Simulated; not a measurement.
## From formation energies to a reaction energy: Al2Ga3N5

Computed with an electronic-structure code, DFT PBE, scalar-relativistic, plane waves, PAW. All cells share a 420 eV cutoff and Γ-centred k meshes spaced at most about 0.3 Å⁻¹ (2π included). No spin polarisation.

Energies over the elements count from the elements' standard structures at the same level (N₂ as a molecule), with no fitted energy shifts.

Temperature and zero-point effects are left out.

A trial structure of Al2Ga3N5 (reached from: Al and Ga ordered on rock salt sites; relaxed: space group R-3m (No. 166), a = 2.963 Å, c = 36.317 Å) has a formation energy of -0.435 eV/atom. At its composition the lowest mixture among the elements and 8 reference phases computed alike (others may be missing) consists of these:

| phase | source | ΔE_f (eV/atom) |
| --- | --- | --- |
| AlN (P6_3mc) | COD | -1.368 |
| GaN (P6_3mc) | Materials Project | -0.443 |

Question: Write the balanced decomposition and find its energy per atom, per formula unit and per mole of formula units.

Answer: Balancing Al, Ga and N gives Al2Ga3N5 → 2 AlN + 3 GaN. The left side holds 10 atoms, and the products take 4/10 (AlN) and 6/10 (GaN) of them. The mixture therefore lies at 4/10 × (-1.368) + 6/10 × (-0.443) = -0.813 eV/atom. The reaction energy is -0.813 − (-0.435) = -0.378 eV/atom. Times 10 atoms that is -3.780 eV per Al2Ga3N5, and times 96.485 it is -365 kJ per mole of Al2Ga3N5. Decomposition is downhill, so the trial structure is unstable against this mixture.
